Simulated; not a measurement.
A run. Input:

Input:
```yaml
crystal:
  lattice:
    - [0.0, 2.715, 2.715]
    - [2.715, 0.0, 2.715]
    - [2.715, 2.715, 0.0]
  atoms:
    - { symbol: Si, position: [0.5, 0.5, 0.5] }
    - { symbol: Si, position: [0.75, 0.75, 0.75] }
kpoints:
  mp_grid: { grid: [8, 8, 8] }
basis: { xc_grid: 2 }
hamiltonian:
  xc: pbe
  pseudopotentials: { kind: paw }
scf:
  occupations: { method: gaussian, width: 0.05 }
relax:
  f_tol: 0.02
  max_steps: 150
  cell: {}
output: { eigenvalues: true }
```

Output (shortened):

```
Pseudopotential: Si, paw, valence charge 4
Functional definition: PBE
Crystal: 2 atoms, lattice volume = 40.026 Å³
Basis set: ecut = 420 eV, 749 PW (Γ), exchange–correlation on 54×54×54 points (8 copies of the dense FFT grid, shifted against one another)
Bands: 8, of which v1, the nominal top of the filled ones, is band 4 counted from 1 (3 counted from 0)
Symmetry: 48 space group operations
Space group: Fd-3m (ITA 227), of the structure as read, at distance tolerance 3.4e-5 Å
k-points: 29 of 512
SCF iter   1: F=—  HF=-1271.610393 eV  |F-HF|=—  |Δ(HF+E_count)|=         —  Δρ=1.09e-3  dr2=2.46e-4  ethr=1.77e-3  ⟨swp⟩=5.9  Hψ=2036  notcnv=0
preconditioner: auto → none
SCF iter   2: F=—  HF=-1271.610761 eV  |F-HF|=—  |Δ(HF+E_count)|=   3.68e-4  Δρ=4.62e-4  dr2=4.27e-5  ethr=3.07e-6  ⟨swp⟩=2.1  Hψ=575  notcnv=0
SCF iter   3: F=—  HF=-1271.610804 eV  |F-HF|=—  |Δ(HF+E_count)|=   4.32e-5  Δρ=8.91e-5  dr2=2.10e-6  ethr=5.34e-7  ⟨swp⟩=2.4  Hψ=354  notcnv=0
SCF iter   4: F=—  HF=-1271.610805 eV  |F-HF|=—  |Δ(HF+E_count)|=   1.00e-6  Δρ=2.47e-5  dr2=1.90e-7  ethr=2.63e-8  ⟨swp⟩=2.0  Hψ=344  notcnv=0
iter 5 did not close the SCF: its close was put off for the readings that it lacked (scf_convergence_deferred on its scf_iter line)
SCF iter   5: F=-1271.610805 eV  HF=-1271.610805 eV  |F-HF|=8.16e-10  |Δ(HF+E_count)|=   2.80e-8  Δρ=2.61e-6  dr2=1.29e-9  ethr=2.38e-9  ⟨swp⟩=2.0  Hψ=348  notcnv=0
SCF iter   6: F=-1271.610805 eV  HF=-1271.610805 eV  |F-HF|=7.73e-12  |Δ(HF+E_count)|=   1.12e-9  Δρ=4.20e-7  dr2=4.53e-11  ethr=1.62e-11  ⟨swp⟩=1.2  Hψ=727  notcnv=0
SCF 1 converged in 6 iterations: F = -1271.610805 eV  dr2 = 4.53e-11
relax step   1: F+E_penalty+E_count = -1271.61080520 eV  Δ(F+E_penalty+E_count) = +0.000e0 eV  max|allowed force component| = 4.626e-18 eV/Å  Δτ_max = 0.0000 Å  P = +2.070 GPa  Ω = 40.026 Å³  (6 SCF iters, dr2 threshold 1.00e-7 eV, accepted)
Crystal: 2 atoms, lattice volume = 40.698 Å³
Basis set: ecut = 420 eV, 821 PW (Γ), exchange–correlation on 54×54×54 points (8 copies of the dense FFT grid, shifted against one another)
iter 1 solved again at ethr=6.34e-6 eV; its pass at ethr=3.10e-3 eV (dr2=5.07e-4 eV) is discarded
SCF iter   1: F=—  HF=-1271.616191 eV  |F-HF|=—  |Δ(HF+E_count)|=         —  Δρ=9.54e-4  dr2=5.22e-4  ethr=6.34e-6  ⟨swp⟩=2.2  Hψ=2105  notcnv=0
preconditioner: auto → none
SCF iter   2: F=—  HF=-1271.616055 eV  |F-HF|=—  |Δ(HF+E_count)|=   1.36e-4  Δρ=3.81e-4  dr2=7.42e-5  ethr=6.34e-6  ⟨swp⟩=1.3  Hψ=254  notcnv=0
SCF iter   3: F=—  HF=-1271.616040 eV  |F-HF|=—  |Δ(HF+E_count)|=   1.51e-5  Δρ=4.18e-5  dr2=5.23e-7  ethr=9.28e-7  ⟨swp⟩=2.1  Hψ=348  notcnv=0
SCF iter   4: F=-1271.616041 eV  HF=-1271.616041 eV  |F-HF|=1.27e-8  |Δ(HF+E_count)|=   5.42e-7  Δρ=4.26e-6  dr2=5.66e-9  ethr=2.50e-9  ⟨swp⟩=5.3  Hψ=1249  notcnv=0
SCF 2 converged in 4 iterations: F = -1271.616041 eV  dr2 = 5.66e-9
relax step   2: F+E_penalty+E_count = -1271.61604070 eV  Δ(F+E_penalty+E_count) = -5.235e-3 eV  max|allowed force component| = 7.864e-17 eV/Å  Δτ_max = 0.0000 Å  P = +0.494 GPa  Ω = 40.698 Å³  energy of the carried Pulay correction = -9.448e-5 eV  (4 SCF …
Crystal: 2 atoms, lattice volume = 40.913 Å³
iter 1 solved again at ethr=6.27e-7 eV; its pass at ethr=3.10e-3 eV (dr2=5.01e-5 eV) is discarded
SCF iter   1: F=—  HF=-1271.616372 eV  |F-HF|=—  |Δ(HF+E_count)|=         —  Δρ=3.00e-4  dr2=5.20e-5  ethr=6.27e-7  ⟨swp⟩=2.2  Hψ=2095  notcnv=0
preconditioner: auto → none
SCF iter   2: F=—  HF=-1271.616355 eV  |F-HF|=—  |Δ(HF+E_count)|=   1.72e-5  Δρ=1.20e-4  dr2=7.43e-6  ethr=6.27e-7  ⟨swp⟩=1.3  Hψ=254  notcnv=0
SCF iter   3: F=-1271.616354 eV  HF=-1271.616354 eV  |F-HF|=5.02e-8  |Δ(HF+E_count)|=   1.18e-6  Δρ=1.32e-5  dr2=5.33e-8  ethr=2.50e-9  ⟨swp⟩=3.6  Hψ=1184  notcnv=0
SCF 3 converged in 3 iterations: F = -1271.616354 eV  dr2 = 5.33e-8
relax step   3: F+E_penalty+E_count = -1271.61635359 eV  Δ(F+E_penalty+E_count) = -3.129e-4 eV  max|allowed force component| = 6.476e-17 eV/Å  Δτ_max = 0.0000 Å  P = +0.017 GPa  Ω = 40.913 Å³  energy of the carried Pulay correction = -1.244e-4 eV  (3 SCF …
Crystal: 2 atoms, lattice volume = 40.913 Å³
iter 1 solved again at ethr=9.47e-8 eV; its pass at ethr=3.10e-3 eV (dr2=7.58e-6 eV) is discarded
SCF iter   1: F=—  HF=-1271.616497 eV  |F-HF|=—  |Δ(HF+E_count)|=         —  Δρ=1.94e-5  dr2=6.12e-8  ethr=9.47e-8  ⟨swp⟩=3.0  Hψ=2741  notcnv=0
preconditioner: auto → none
SCF iter   2: F=—  HF=-1271.616493 eV  |F-HF|=—  |Δ(HF+E_count)|=   4.41e-6  Δρ=1.00e-5  dr2=1.73e-8  ethr=7.64e-10  ⟨swp⟩=2.2  Hψ=343  notcnv=0
SCF iter   3: F=—  HF=-1271.616493 eV  |F-HF|=—  |Δ(HF+E_count)|=   7.53e-8  Δρ=4.96e-7  dr2=5.35e-11  ethr=2.17e-10  ⟨swp⟩=2.0  Hψ=347  notcnv=0
SCF iter   4: F=-1271.616493 eV  HF=-1271.616493 eV  |F-HF|=1.14e-11  |Δ(HF+E_count)|=  8.75e-11  Δρ=1.61e-7  dr2=4.48e-12  ethr=1.00e-12  ⟨swp⟩=6.4  Hψ=1015  notcnv=0
SCF 4 converged in 4 iterations: F = -1271.616493 eV  dr2 = 4.48e-12
relax step   4: F+E_penalty+E_count = -1271.61649291 eV  Δ(F+E_penalty+E_count) = -1.393e-4 eV  max|allowed force component| = 1.064e-16 eV/Å  Δτ_max = 0.0000 Å  P = +0.024 GPa  Ω = 40.913 Å³  stress off target by 2.38e-2 GPa  SCF on the basis re-selected at …
basis re-selected at this cell: Δ(F+E_penalty+E_count) = -1.393e-4 eV, ΔP = +0.007 GPa vs the last step
the relaxation is at rest under the 48 symmetry operations that the run kept from its start: a minimum is not shown …
SCF converged after 4 iterations
Stability not checked: this state was not tested for a lower state beside it, because too few of the mixer's solves of this state at the end of the SCF gave a …
Free energy (F): -1271.616493 eV
Harris-Foulkes:  -1271.616493 eV  (|F-HF|=1.14e-11)
Internal energy: -1271.616493 eV  (E = F + TS)
E sigma→0 (E₀):  -1271.616493 eV
Fermi energy:    6.329447 eV
--- Per-component energies (eV) ---
  E_band       = 8.039418
  E_kinetic    = 80.160993
  E_local      = -56.152906  (includes V_loc(G=0)·N_el)
  E_nonlocal   = 51.745397
  E_hartree    = 15.185650
  E_xc         = -110.124664
  E_vxc        = -93.157422  (∫ρ·V_xc dr)
  E_paw        = -1025.534519  (= ΣΔE_a)
  E_vpaw       = -4.927958  (= ΣTr[D̂ρ^β])
  E_aug_tail   = 0.000013  (compensation charges beyond the density's cutoff)
  E_ewald      = -226.896455
  E_smearing   =  0.000000  (= −TS)
  E_closure    =  0.000000  (closes the sum)
  Σ components = -1271.616493   (vs F -1271.616493, Δ=0.00e0)
  [band-id]    e_kinetic+e_local+e_nonlocal+2·e_hartree+e_vxc+e_vpaw+e_augmentation_tail = 8.039416   (vs E_band 8.039418, Δ=-1.31e-6)
--- Forces (eV/Å), atoms counted from 1 ---
  atom   1  Si     0.00000000     0.00000000     0.00000000
  atom   2  Si     0.00000000     0.00000000     0.00000000
  max |Σ_I F_I| component: 5.55e-17 eV/Å
--- Stress (GPa, compression-positive) ---
        0.023820       0.000000       0.000000
        0.000000       0.023820       0.000000
        0.000000       0.000000       0.023820
  P = ⅓ Tr σ = 0.0238 GPa (0.238 kbar)
--- Band table (eV; the first three rows and the last of 29) ---
  k-point 0: bands = ["-5.8081", "6.0066", "6.0066", "6.0066", "8.5579", "8.5579", "8.5579", "9.1246"]
  k-point 1: bands = ["-5.6077", "4.4140", "5.7237", "5.7237", "8.4422", "8.9735", "8.9735", "10.5277"]
  k-point 2: bands = ["-5.0236", "2.1187", "5.2606", "5.2606", "7.9585", "9.4919", "9.4919", "12.7468"]
  k-point 28: bands = ["-1.5873", "-1.5873", "2.2458", "2.2458", "10.2757", "10.2757", "10.9304", "10.9304"]
--- Relaxed structure (3 steps of the walk, 3 accepted, 1 SCFs on fresh bases) ---
  F+E_penalty+E_count = -1271.61649291 eV   max|allowed force component| = 1.064e-16 eV/Å   (the final SCF, on the basis selected at the relaxed cell)
  cell:  # Å, volume = 40.9133 Å³
    - [0.0, 2.7349208952931923, 2.7349208952931923]
    - [2.7349208952931923, 0.0, 2.7349208952931923]
    - [2.7349208952931923, 2.7349208952931923, 0.0]
  atoms:
    - { symbol: Si, position: [0.49999999999999994, 0.49999999999999994, 0.49999999999999994] }
    - { symbol: Si, position: [0.75, 0.75, 0.75] }
```

Cost: around 6 core-seconds (rough) on shared cores.

The cell was relaxed with PBE under the symmetry of its start.

Potentials: the later of the program's two PAW sets.

The program is a plane-wave DFT code.
